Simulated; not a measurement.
**How far is this Be3HBr5 from the hull?**

Level of theory: DFT PBE, scalar-relativistic, plane waves, PAW. Settings: cutoff 420 eV, Γ-centred meshes spaced at most about 0.3 Å⁻¹, and about 0.25 Å⁻¹ or finer for metals (2π included), Gaussian smearing. No spin polarisation.

Formation energies are uncorrected and refer to the elements' standard structures at the same level (H₂ as a molecule). The references include crystalline Br.

These are static total energies at zero pressure. No dispersion correction is applied, so the spacing and binding between layers, chains or molecules are poorly described (Be3HBr5 P-62m, BeBr2 Ibam). The reference form of Br is held partly by dispersion forces, which this level lacks. With hydrogen, zero-point motion can shift formation energies by some tens of meV/atom.

The competitors are the elements and 3 reference phases of this chemical system (from databases or known types: BeBr2, BeH2, HBr), relaxed at the same level; other known phases may be missing.

The candidate was reached from: Lu3Ga5Ni type (P-62m).

```
CELL_PARAMETERS angstrom
8.88189 0.00000 0.00000
-4.44095 7.69195 0.00000
0.00000 0.00000 3.25494
ATOMIC_POSITIONS crystal
Be 0.84195 0.00000 0.50000
Be 0.15805 0.15805 0.50000
Be 0.00000 0.84195 0.50000
H 0.00000 0.00000 0.50000
Br 0.23331 0.00000 0.00000
Br 0.00000 0.23331 0.00000
Br 0.66667 0.33333 0.00000
Br 0.33333 0.66667 0.00000
Br 0.76669 0.76669 0.00000
```

Task: Where does it stand against these competitors?

Result: Not stable. Its formation energy is 0.114 eV/atom. The lowest competing mixture at this composition is this:

```tsv
phase	space group	source	share of atoms	ΔE_f (eV/atom)
BeBr2	Ibam (No. 72)	Materials Project	0.8333	-1.043
BeH2	Ibam (No. 72)	Materials Project	0.1667	-0.053
```

The mixture lies at -0.878 eV/atom, and the candidate lies 0.99 eV/atom above it. The candidate matches no cell in the subsets of the Crystallography Open Database and the Materials Project at hand. A phase this far over the hull is unlikely to be made.
